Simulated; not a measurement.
Consider the following.

LaGa$_{2}$:
Space group P6/mmm (No. 191); a = b = 4.3324 Å, c = 4.4596 Å, α = β = 90.00°, γ = 120.00°

```
atom  site  symmetry       x       y       z
----  ----  --------  ------  ------  ------
La      1a     6/mmm  0.0000  0.0000  0.0000
Ga      2d      -6m2  0.3333  0.6667  0.5000
```

This is the PBE-relaxed structure.

All from the unnamed program at the PBE level (PAW), unless another level is named. Predict the formation energy from the elements (no fitted shifts).

-0.70 eV/atom.

What about the density of states at the Fermi level?

0.54 states/eV per atom (mean over ±0.08 eV).

The workflow started from a Materials Project entry (that database holds measured and hypothetical structures alike); the Crystallography Open Database files this formula in space group No. 191, but the cells were not matched. Its standing as an ambient phase is unchecked. Symmetry was held in the PBE relaxation; whether a distortion lowers the energy is not shown. Axis ratios of metals converge slowly with the k-mesh, so a and c are less sure than the volume. The references are the lowest solids computed at this level, not always the standard phases. Spin–orbit coupling is left out wherever it is not named.

Potentials: the earlier of the program's two PAW sets.
